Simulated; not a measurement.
HfC (zinc blende, F-43m) under volume change, plane-wave PAW r²SCAN, scaled uniformly.

| V (Å³/atom) | E − E(relaxed) (meV/atom) | P (GPa) | gap on the k-mesh (eV) |
|---|---|---|---|
| 14.447 | [?] | [?] | [?] |
| 14.924 | 32.2 | 11.34 | 0.52 |
| 15.400 | [?] | [?] | [?] |
| 15.876 | 0.0 | 0.01 | 0.59 |
| 16.353 | 6.9 | -4.58 | 0.64 |
| 16.829 | 26.7 | -8.58 | 0.68 |
| 17.305 | 57.5 | -12.06 | 0.72 |

Task: What belongs in the gaps?

Result: 
- 15.400, E − E(relaxed) (meV/atom): 7.7
- 15.400, P (GPa): 5.29
- 15.400, gap on the k-mesh (eV): 0.55
- 14.447, E − E(relaxed) (meV/atom): 76.0
- 14.447, P (GPa): 18.28
- 14.447, gap on the k-mesh (eV): 0.50

Task: What does a third-order Birch–Murnaghan fit give for V₀, B₀ and B′?

Result: V₀ = 15.88 Å³/atom, B₀ = 164 GPa, B′ = 3.6.

The start of the workflow was typed in or built on a structure type; neither database checked (COD, Materials Project) lists it. It is not the phase usual at ambient conditions (space group No. 225). Symmetry was held in the r²SCAN relaxation; whether a distortion lowers the energy is not shown. No spin polarisation was allowed. Scalar-relativistic: spin–orbit coupling is off unless named, which matters more the heavier the elements.

Potentials: the earlier of the program's two PAW sets. The files were generated under PBE; for other functionals the program regenerates the frozen cores, and for LDA and PBEsol the local potential too.
